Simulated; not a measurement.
Values for one crystal, relaxed and computed with r²SCAN (plane waves, PAW); other levels are named.

| Quantity | Value |
|---|---|
| Volume per atom | 5.90 Å³ |
| Band gap | 5.75 eV (indirect) |
| Pressure derivative B′ | 3.7 |
| Valence-band maximum | at Γ |
| Hole effective mass, band 2 of 2 at the edge | 0.34 along x, 1.2 along z (mₑ) |
| Formation energy from the elements (no fitted shifts) | -1.29 eV/atom |
| Hole effective mass, band 1 of 2 at the edge | 1.3 along x, 1.2 along z (mₑ) |

Problem. Which compound is it?
(A) BN, wurtzite
(B) YN, NiAs type
(C) KF, rock salt
(D) NiS2, P2_1/c (Ni on 2a, S on 4e)

Solution. A, BN, wurtzite

Space group P6_3mc (wurtzite). The cell was relaxed with r²SCAN under the symmetry of its start. The references are the lowest solids computed at this level, not always the standard phases (solids in place of the gases).

Potentials: the later of the program's two PAW sets.
